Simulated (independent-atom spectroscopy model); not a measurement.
X-ray fluorescence of BaN₂

Material: BaN₂, density 4.978 g/cm³ (from a cell in the Crystallography Open Database). Simulated primary fluorescence of a thick homogeneous sample (Sherman equation, xraylib cascade cross sections); no secondary enhancement or detector response. Only a fixed set of main lines is modelled (Kα, Kβ; from Sc Lℓ, Lη, Lα, Lβ1-4,6,15, Lγ1-3; from Gd Mα and Mβ, which are rough), and Siegbahn partners within 80 eV are merged at their weighted mean. Lines under 1 keV or 0.3 % are left out.

Conditions: 20.216 keV photons, incidence 30°, take-off 60° from the surface.

| energy (keV) | assignment | relative intensity | depth (μm) |
| --- | --- | --- | --- |
| 3.954 | Ba Lℓ | 2.9 | 4.2 |
| 4.331 | Ba Lη | 1.5 | 5.2 |
| 4.465 | Ba Lα1,2 | 100.0 | 5.5 |
| 4.827 | Ba Lβ1 | 70.4 | 6.5 |
| 4.897 | Ba Lβ3,4 | 46.7 | 6.7 |
| 4.994 | Ba Lβ6 | 1.1 | 7.0 |
| 5.157 | Ba Lβ2,15 | 21.5 | 7.5 |
| 5.531 | Ba Lγ1 | 6.2 | 3.5 |
| 5.804 | Ba Lγ2,3 | 4.7 | 3.0 |

The depth is the 1/e sampling depth of each line in this geometry.

No peak is listed for N: its lines are not excited, lie outside the range or fall under the cut.
